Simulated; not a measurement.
# Two states of NiCl₂

```xyz
6
Lattice="5.7785 0.0000 0.0000 0.0000 5.7785 0.0000 0.0000 0.0000 3.7985" Properties=species:S:1:pos:R:3 pbc="T T T"
Ni    0.0000    0.0000    0.0000
Ni    2.8893    2.8893    1.8993
Cl    1.7567    1.7567    0.0000
Cl    4.0219    4.0219    0.0000
Cl    4.6460    1.1326    1.8993
Cl    1.1326    4.6460    1.8993
```

Level: r2SCAN, with U_eff = 4.8 eV on Ni d (all-electron-ortho-atomic projectors); 500 eV; 4×4×6 Γ-centred mesh; fermi-dirac occupations (width 0.1 eV); the program, fixed geometry.

State A: Ni1 up, Ni2 down (collinear spin). State B: Ni1 up, Ni2 up (collinear spin).

**Question.** Which state is lower, and how do they differ?

**Answer.** State A is lower by 6.3 meV an atom at zero smearing.

```tsv
state	free energy (meV/atom)	largest moment in a small sphere (μB)	net moment (μB/cell)	gap on mesh (eV)	pressure (GPa)	largest force (eV/Å)
A	0.0	1.78	0.00	3.20	-3.8	0.07
B	6.3	1.80	4.00	3.06	-3.6	0.07
```

Origin: a known structure type with other elements, at an estimated volume, so it need not be a known compound. Caveats: gaps of Fe, Co and Ni magnets come out low on these datasets.

Of two timed runs behind this (inputs of 6 atoms), the shorter took 92 s of wall time and the longer 2 min, on one thread (processor not recorded). The program was a development build.
